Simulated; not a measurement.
A starting guess for GePt:

```yaml
crystal:
  lattice:
    - [5.89253, 0.00000, 0.00000]
    - [0.00000, 3.57514, 0.00000]
    - [0.00000, 0.00000, 6.63630]
  atoms:
    - { symbol: Pt, position: [0.50560, 0.25000, 0.69520] }
    - { symbol: Pt, position: [0.00560, 0.25000, 0.80480] }
    - { symbol: Pt, position: [0.49440, 0.75000, 0.30480] }
    - { symbol: Pt, position: [0.99440, 0.75000, 0.19520] }
    - { symbol: Ge, position: [0.68790, 0.25000, 0.06960] }
    - { symbol: Ge, position: [0.18790, 0.25000, 0.43040] }
    - { symbol: Ge, position: [0.31210, 0.75000, 0.93040] }
    - { symbol: Ge, position: [0.81210, 0.75000, 0.56960] }
```

What pressure and largest force component does plane-wave PAW r²SCAN find here?

-9.8 GPa and 0.28 eV/Å.

Cell and atoms are relaxed under the start's symmetry. What changes?

The volume shrinks by 6.0 % and the energy changes by -79 meV/atom; space group Pnma. Structure at the end of this first relaxation, on a coarse k-mesh:
```yaml
crystal:
  lattice:
    - [5.77737, 0.00000, 0.00000]
    - [0.00000, 3.70634, 0.00000]
    - [0.00000, 0.00000, 6.13615]
  atoms:
    - { symbol: Pt, position: [0.49522, 0.25000, 0.69309] }
    - { symbol: Pt, position: [0.99522, 0.25000, 0.80691] }
    - { symbol: Pt, position: [0.50478, 0.75000, 0.30691] }
    - { symbol: Pt, position: [0.00478, 0.75000, 0.19309] }
    - { symbol: Ge, position: [0.68645, 0.25000, 0.08691] }
    - { symbol: Ge, position: [0.18645, 0.25000, 0.41309] }
    - { symbol: Ge, position: [0.31355, 0.75000, 0.91309] }
    - { symbol: Ge, position: [0.81355, 0.75000, 0.58691] }
```

The cell was relaxed with r²SCAN under the symmetry of its start. No spin polarisation was allowed. Scalar-relativistic: spin–orbit coupling is off unless named, which matters more the heavier the elements.

Potentials: the later of the program's two PAW sets.
